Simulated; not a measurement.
The relaxed structure here is a generated cell of Si2Mo: the first start was made by placing the elements on the sites of a structure type, and the end was not matched to a known phase here, so it may be hypothetical. Known forms of Si2Mo include space group No. 139.

One stationary structure of Si$_{2}$Mo. Space group Fm-3m (No. 225), AFLOW prototype AB2_cF12_225_a_c (C1, as in CaF2). These are r2SCAN (plane waves to 500 eV, PAW, scalar-relativistic) values and carry that method's errors.

```xyz
3
Lattice="0.0000 2.9136 2.9136 2.9136 0.0000 2.9136 2.9136 2.9136 0.0000" Properties=species:S:1:pos:R:3 pbc="T T T"
Mo     0.0000     0.0000     0.0000
Si     1.4568     1.4568     1.4568
Si     4.3705     4.3705     4.3705
```

| Property | Result |
|---|---|
| Volume per atom | 16.49 Å³ |
| Density | 5.11 g/cm³ |
| Band gap | no gap (metallic) |
| Density of states at the Fermi level | about 0.76 states/eV/atom (0.05 eV Fermi–Dirac broadening, 14×14×14 k-mesh) |
| Shortest distances | Mo–Si 2.52 Å; Si–Si 2.91 Å |
| k-mesh | 14×14×14 |

Band energies at high-symmetry points (eV from the Fermi level; labels of this space group; no spin-orbit coupling), from −5 eV up to 0.9 eV:

```csv
point,energies
Γ,-4.80 -4.80 -4.80 -2.04 -1.08 -1.08
X,-3.08 -3.08 -1.32 -1.32 -0.63 0.29
U,-3.77 -3.06 -1.97 -0.88 0.36 0.79
K,-3.77 -3.06 -1.97 -0.88 0.36 0.79
L,-4.03 -4.03 -1.55 -0.42 -0.42 -0.23 -0.23
W,-2.00 -2.00 -1.31 0.04
```

The run was not spin-polarised, so magnetism was not tested.

The run could not lose the symmetry of its start, so the end can be a saddle point.

All atoms sit on sites fixed by symmetry, so only the cell could relax.
